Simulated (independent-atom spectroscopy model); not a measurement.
Simulated ion backscattering from a thin film (Rutherford cross sections with L'Ecuyer screening, mean atomic weights, no energy loss or resonances); ideal resolution, and atoms about as light as the ion give no peak. Conditions: 2 MeV ⁴He ions, scattering angle 150°.

**Question.** Which composition gives this spectrum?

```
energy (keV)  relative intensity
        1491                48.4
        1638               100.0
```

In this model the signal per atom, relative to the largest, is 0.484 for the peak at 1491, 1.00 for the peak at 1638.

A. V₃As₂
B. V₂As
C. V₃As
D. VAs

**Answer.** D. Assignments: 1491 V, 1638 As. Intensity over signal per atom gives V 48.4/0.484 ≈ 100, As 100.0/1.00 ≈ 100, in the ratio 1 : 1.
